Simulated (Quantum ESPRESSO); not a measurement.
# GeGaAl2O5N: one run as intended and one with a planted mistake

Simulated, not a measurement. The program is pw.x of Quantum ESPRESSO 7.5 (plane-wave density functional theory). The cell is made up: 10 atoms on a corundum lattice, with randomly drawn elements, strain and displacements, not relaxed. PseudoDojo standard norm-conserving files (v0.5 for PBE, v0.4.1 for LDA and PBEsol) set the functional; there is no spin polarisation, spin-orbit coupling or dispersion term, and the masses in the input are unused placeholders.

Intended input:

```
&control calculation='scf', pseudo_dir='./dojo.nc.sr.pbe.v0_5.standard.upf', outdir='./o', disk_io='low', tprnfor=.true., tstress=.true. /
&system ibrav=0, nat=10, ntyp=5, nbnd=40, ecutwfc=84.00895049, nosym=.true., tot_charge=0,
 occupations='smearing', smearing='fd', degauss=0.0018374661
/
&electrons conv_thr=7.350e-09, electron_maxstep=60, /
ATOMIC_SPECIES
Al 1.0 Al.upf
Ga 1.0 Ga.upf
Ge 1.0 Ge.upf
N 1.0 N.upf
O 1.0 O.upf
CELL_PARAMETERS angstrom
2.5157 1.4448 4.4627
-2.5124 1.4095 4.4721
-0.029 -2.868 4.4718
ATOMIC_POSITIONS angstrom
Ge -0.0535 -0.082 4.6903
Ga -0.0738 -0.0351 2.0318
Al 0.0283 0.0223 8.7484
Al -0.1236 -0.0257 11.4222
O -0.9766 1.4547 7.9107
O -0.7669 -1.6588 7.7737
O 1.7868 0.0904 7.8371
O 0.8541 -1.3928 5.6672
O 0.7616 1.5645 5.5801
N -1.7871 -0.0964 5.5562
K_POINTS automatic
5 5 5 1 1 1
```

The log is shortened where brackets say so; the opening notice, blank lines, dates and the lines on written files are dropped, and the path of the files is cut. It prints rydbergs, bohrs and kilobars, and counts compression as positive stress. Where no state is partly filled, the Fermi energy that it prints is only some level between the filled and the empty states on the mesh, and need not lie in the true gap.

Log of the intended run:

```
     Program PWSCF v.7.5
     Parallel version (MPI & OpenMP), running on       4 processor cores
     Number of MPI processes:                 4
     Threads/MPI process:                     1
     [start-up lines left out]
     bravais-lattice index     =            0
     lattice parameter (alat)  =      10.0586  a.u.
     unit-cell volume          =     651.2571 (a.u.)^3
     number of atoms/cell      =           10
     number of atomic types    =            5
     number of electrons       =        68.00
     number of Kohn-Sham states=           40
     kinetic-energy cutoff     =      84.0090  Ry
     charge density cutoff     =     336.0358  Ry
     scf convergence threshold =      7.3E-09
     mixing beta               =       0.7000
     number of iterations used =            8  plain     mixing
     Exchange-correlation= PBE
                           (   1   4   3   4   0   0   0)
     [axes and pseudopotential details left out]
   Cartesian axes
     site n.     atom                  positions (alat units)
         1        Ge     tau(   1) = (  -0.0100512  -0.0154055   0.8811765  )
         2        Ga     tau(   2) = (  -0.0138650  -0.0065943   0.3817185  )
         3        Al     tau(   3) = (   0.0053168   0.0041895   1.6435802  )
         4        Al     tau(   4) = (  -0.0232210  -0.0048283   2.1459126  )
         5        O      tau(   5) = (  -0.1834759   0.2732975   1.4861997  )
         6        O      tau(   6) = (  -0.1440791  -0.3116422   1.4604613  )
         7        O      tau(   7) = (   0.3356899   0.0169836   1.4723724  )
         8        O      tau(   8) = (   0.1604616  -0.2616682   1.0647087  )
         9        O      tau(   9) = (   0.1430834   0.2939259   1.0483450  )
        10        N      tau(  10) = (  -0.3357462  -0.0181109   1.0438549  )
     number of k points=    63  Fermi-Dirac smearing, width (Ry)=  0.0018
                       cart. coord. in units 2pi/alat
        k(    1) = (   0.0002218   0.0001204   0.1191084), wk =   0.0320000
        k(    2) = (   0.0021094  -0.2476622   0.1982640), wk =   0.0320000
     [further k points left out]
     Dense  grid:    67759 G-vectors     FFT dimensions: (  60,  60,  60)
     Estimated max dynamical RAM per process >     186.29 MB
     Estimated total dynamical RAM >     695.53 MB
     Initial potential from superposition of free atoms
     starting charge      67.9916, renormalised to      68.0000
     Starting wfcs are   50 randomized atomic wfcs
     total cpu time spent up to now is        4.5 secs
     per-process dynamical memory:   147.8 Mb
     Self-consistent Calculation
     iteration #  1     ecut=    84.01 Ry     beta= 0.70
     Davidson diagonalization with overlap
     ethr =  1.00E-02,  avg # of iterations =  2.8
     total cpu time spent up to now is       12.7 secs
     total energy              =    -526.54065609 Ry
     estimated scf accuracy    <       2.24869964 Ry
     iteration #  2     ecut=    84.01 Ry     beta= 0.70
     Davidson diagonalization with overlap
     ethr =  3.31E-03,  avg # of iterations =  2.6
     total cpu time spent up to now is       20.9 secs
     total energy              =    -527.19863514 Ry
     estimated scf accuracy    <       1.82388411 Ry
     [iterations 3 to 10 left out]
     iteration # 11     ecut=    84.01 Ry     beta= 0.70
     Davidson diagonalization with overlap
     ethr =  2.70E-10,  avg # of iterations =  3.0
     total cpu time spent up to now is       90.1 secs
     total energy              =    -527.53330757 Ry
     estimated scf accuracy    <       0.00000001 Ry
     iteration # 12     ecut=    84.01 Ry     beta= 0.70
     Davidson diagonalization with overlap
     ethr =  2.05E-11,  avg # of iterations =  2.0
     total cpu time spent up to now is       96.7 secs
     End of self-consistent calculation
     [lines on levels left out]
     the Fermi energy is    11.4880 ev
!    total energy              =    -527.53330757 Ry
     estimated scf accuracy    <          2.7E-09 Ry
     smearing contrib. (-TS)   =      -0.00000000 Ry
     internal energy E=F+TS    =    -527.53330757 Ry
     The total energy is F=E-TS. E is the sum of the following terms:
     one-electron contribution =    -200.86361043 Ry
     hartree contribution      =     155.55155569 Ry
     xc contribution           =    -138.69286005 Ry
     ewald contribution        =    -343.52839279 Ry
     convergence has been achieved in  12 iterations
     Forces acting on atoms (cartesian axes, Ry/au):
     atom    1 type  3   force =    -0.04462694    0.05850381    0.09203800
     atom    2 type  2   force =     0.04526476   -0.02342356   -0.10360165
     atom    3 type  1   force =    -0.00233550    0.00437631   -0.00103933
     atom    4 type  1   force =     0.05201325    0.00598536   -0.01545041
     atom    5 type  5   force =     0.00964015   -0.02692434   -0.00722342
     atom    6 type  5   force =    -0.02359198    0.07289132    0.06238619
     atom    7 type  5   force =    -0.04728638   -0.03851961    0.02797163
     atom    8 type  5   force =     0.07064274    0.00686382   -0.03029707
     atom    9 type  5   force =    -0.07980785   -0.00193256   -0.02453024
     atom   10 type  4   force =     0.02008774   -0.05782055   -0.00025370
     Total force =     0.249064     Total SCF correction =     0.000069
     Computing stress (Cartesian axis) and pressure
          total   stress  (Ry/bohr**3)                   (kbar)     P=      -18.71
  -0.00039065  -0.00010004   0.00016451          -57.47      -14.72       24.20
  -0.00010004  -0.00022400  -0.00000718          -14.72      -32.95       -1.06
   0.00016451  -0.00000718   0.00023315           24.20       -1.06       34.30
     init_run     :      4.01s CPU      4.17s WALL (       1 calls)
     electrons    :     91.81s CPU     92.14s WALL (       1 calls)
     forces       :      1.23s CPU      1.23s WALL (       1 calls)
     stress       :      4.16s CPU      4.16s WALL (       1 calls)
     [timing details left out]
     PWSCF        :   1m41.59s CPU   1m42.13s WALL
     JOB DONE.
```

A second run has one planted mistake: the self-consistency threshold is too loose. The input lines that differ, file-writing options aside:

```
- &electrons conv_thr=7.350e-09, electron_maxstep=60, /
+ &electrons conv_thr=2.205e-02, electron_maxstep=60, /
```

Its log:

```
     Program PWSCF v.7.5
     Parallel version (MPI & OpenMP), running on       4 processor cores
     Number of MPI processes:                 4
     Threads/MPI process:                     1
     [start-up lines left out]
     bravais-lattice index     =            0
     lattice parameter (alat)  =      10.0586  a.u.
     unit-cell volume          =     651.2571 (a.u.)^3
     number of atoms/cell      =           10
     number of atomic types    =            5
     number of electrons       =        68.00
     number of Kohn-Sham states=           40
     kinetic-energy cutoff     =      84.0090  Ry
     charge density cutoff     =     336.0358  Ry
     scf convergence threshold =      2.2E-02
     mixing beta               =       0.7000
     number of iterations used =            8  plain     mixing
     Exchange-correlation= PBE
                           (   1   4   3   4   0   0   0)
     [axes and pseudopotential details left out]
   Cartesian axes
     site n.     atom                  positions (alat units)
         1        Ge     tau(   1) = (  -0.0100512  -0.0154055   0.8811765  )
         2        Ga     tau(   2) = (  -0.0138650  -0.0065943   0.3817185  )
         3        Al     tau(   3) = (   0.0053168   0.0041895   1.6435802  )
         4        Al     tau(   4) = (  -0.0232210  -0.0048283   2.1459126  )
         5        O      tau(   5) = (  -0.1834759   0.2732975   1.4861997  )
         6        O      tau(   6) = (  -0.1440791  -0.3116422   1.4604613  )
         7        O      tau(   7) = (   0.3356899   0.0169836   1.4723724  )
         8        O      tau(   8) = (   0.1604616  -0.2616682   1.0647087  )
         9        O      tau(   9) = (   0.1430834   0.2939259   1.0483450  )
        10        N      tau(  10) = (  -0.3357462  -0.0181109   1.0438549  )
     number of k points=    63  Fermi-Dirac smearing, width (Ry)=  0.0018
                       cart. coord. in units 2pi/alat
        k(    1) = (   0.0002218   0.0001204   0.1191084), wk =   0.0320000
        k(    2) = (   0.0021094  -0.2476622   0.1982640), wk =   0.0320000
     [further k points left out]
     Dense  grid:    67759 G-vectors     FFT dimensions: (  60,  60,  60)
     Estimated max dynamical RAM per process >     186.29 MB
     Estimated total dynamical RAM >     695.53 MB
     Initial potential from superposition of free atoms
     starting charge      67.9916, renormalised to      68.0000
     Starting wfcs are   50 randomized atomic wfcs
     total cpu time spent up to now is        4.8 secs
     per-process dynamical memory:   147.8 Mb
     Self-consistent Calculation
     iteration #  1     ecut=    84.01 Ry     beta= 0.70
     Davidson diagonalization with overlap
     ethr =  1.00E-02,  avg # of iterations =  2.8
     total cpu time spent up to now is       13.8 secs
     total energy              =    -526.54065609 Ry
     estimated scf accuracy    <       2.24869964 Ry
     iteration #  2     ecut=    84.01 Ry     beta= 0.70
     Davidson diagonalization with overlap
     ethr =  3.31E-03,  avg # of iterations =  2.6
     total cpu time spent up to now is       22.4 secs
     total energy              =    -527.19863514 Ry
     estimated scf accuracy    <       1.82388411 Ry
     iteration #  3     ecut=    84.01 Ry     beta= 0.70
     Davidson diagonalization with overlap
     ethr =  2.68E-03,  avg # of iterations =  2.0
     total cpu time spent up to now is       30.0 secs
     total energy              =    -527.51608122 Ry
     estimated scf accuracy    <       0.04072948 Ry
     iteration #  4     ecut=    84.01 Ry     beta= 0.70
     Davidson diagonalization with overlap
     ethr =  5.99E-05,  avg # of iterations =  6.3
     total cpu time spent up to now is       39.3 secs
     End of self-consistent calculation
     [lines on levels left out]
     the Fermi energy is    11.4325 ev
!    total energy              =    -527.52962379 Ry
     estimated scf accuracy    <       0.00799969 Ry
     smearing contrib. (-TS)   =      -0.00000000 Ry
     internal energy E=F+TS    =    -527.52962379 Ry
     The total energy is F=E-TS. E is the sum of the following terms:
     one-electron contribution =    -201.10251827 Ry
     hartree contribution      =     155.87130586 Ry
     xc contribution           =    -138.77001859 Ry
     ewald contribution        =    -343.52839279 Ry
     convergence has been achieved in   4 iterations
     Forces acting on atoms (cartesian axes, Ry/au):
     atom    1 type  3   force =    -0.05910735    0.05453540    0.09778948
     atom    2 type  2   force =     0.04846708   -0.02674273   -0.10715434
     atom    3 type  1   force =     0.00011694    0.00423029   -0.00239813
     atom    4 type  1   force =     0.05303519    0.00773056   -0.01515639
     atom    5 type  5   force =     0.01085440   -0.02586712   -0.00712574
     atom    6 type  5   force =    -0.02078280    0.07161113    0.06037161
     atom    7 type  5   force =    -0.04545596   -0.03886978    0.02770925
     atom    8 type  5   force =     0.07080389    0.00890312   -0.03026953
     atom    9 type  5   force =    -0.07683928    0.00041288   -0.02431127
     atom   10 type  4   force =     0.01890789   -0.05594376    0.00054505
     Total force =     0.253144     Total SCF correction =     0.140584
     SCF correction compared to forces is large: reduce conv_thr to get better values
     Computing stress (Cartesian axis) and pressure
          total   stress  (Ry/bohr**3)                   (kbar)     P=       27.54
  -0.00003719  -0.00010553   0.00010435           -5.47      -15.52       15.35
  -0.00010553   0.00007632   0.00005153          -15.52       11.23        7.58
   0.00010435   0.00005153   0.00052254           15.35        7.58       76.87
     init_run     :      4.48s CPU      4.63s WALL (       1 calls)
     electrons    :     34.28s CPU     34.51s WALL (       1 calls)
     forces       :      1.21s CPU      1.21s WALL (       1 calls)
     stress       :      4.25s CPU      4.25s WALL (       1 calls)
     [timing details left out]
     PWSCF        :     44.47s CPU     44.88s WALL
     JOB DONE.
```

|  | intended run | run with the mistake |
| --- | --- | --- |
| free energy (eV) | -7177.456 | -7177.406 |
| smearing term -TS (eV) | 0.0000 | 0.0000 |
| pressure (GPa) | -1.87 | 2.75 |
| largest force component (eV/Å) | 2.664 | 2.755 |
| largest change of a force component (eV/Å) |  | 0.372 |
| iterations | 12 | 4 |

For scale, a rerun of the intended cell at a cutoff of 1437 eV and k mesh 7 x 7 x 7 moved values by no more than 0.003 eV in energy, 0.02 GPa in stress and 0.002 eV/Å in force.